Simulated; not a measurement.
Theory: DFT PBE, scalar-relativistic, plane waves, PAW. Settings: cutoff 420 eV, Γ-centred meshes spaced at most about 0.3 Å⁻¹ (2π included), Gaussian smearing. No spin polarisation in the final relaxations.

Temperature and zero-point effects are left out. All come from trial cells, and lower structures may exist.

Question: Order these relaxed structures of Sn2SeS by energy, lowest first, with the energy over the lowest of them.
A.

```
CELL_PARAMETERS angstrom
2.10606 1.21594 6.87239
-2.10606 1.21594 6.87239
0.00000 -2.43187 6.87239
ATOMIC_POSITIONS crystal
Sn 0.74657 0.74657 0.74657
Sn 0.25343 0.25343 0.25343
Se 0.50000 0.50000 0.50000
S 0.00000 0.00000 0.00000
```

B.

```
CELL_PARAMETERS angstrom
4.55028 0.00000 0.00000
0.00000 4.11177 0.00000
-0.06212 0.00000 11.56164
ATOMIC_POSITIONS crystal
Sn 0.64282 0.25000 0.61346
Sn 0.11093 0.75000 0.87164
Sn 0.88907 0.25000 0.12836
Sn 0.35718 0.75000 0.38654
Se 0.47348 0.75000 0.14998
Se 0.52652 0.25000 0.85002
S 0.98178 0.25000 0.35582
S 0.01822 0.75000 0.64418
```

Answer: B (0 meV/atom), A (25 meV/atom). Forms: B P2_1/m; A Se and S ordered on rock salt sites, R-3m. Counting S or Se atoms around Sn (for each partner element, those within 1.25 times its shortest distance or 1.15 times the sum of covalent radii, where it is the nearest in units of that sum or under 1.3; a plus sign parts groups by distance over the sum of covalent radii; a slash parts the counts of unlike sites): B has Sn 3+1/3+2; A has Sn 6.

Weakly bound directions are ill-defined at this level, which has no dispersion term (P2_1/m), and this can change margins and order among such cells. Cells relaxed within their symmetry can be saddle points. Some structure types and database cells were kept out of the candidates from the start, so a known form may be missing.

Run times: of two of the runs behind this (PBE cell relaxation; inputs of 4 to 8 atoms), the shorter took 93 s of wall time and the longer 6.3 min, on one thread of Intel Xeon Platinum 8488C (Sapphire Rapids). Launch command: `dft run input.yaml --threads 1 --pin off --max-ram 2560MiB --backend cpu --events-out ev --progress --plain --runs-dir out`. The hosts were shared, so the times are rough. The program was a development build.
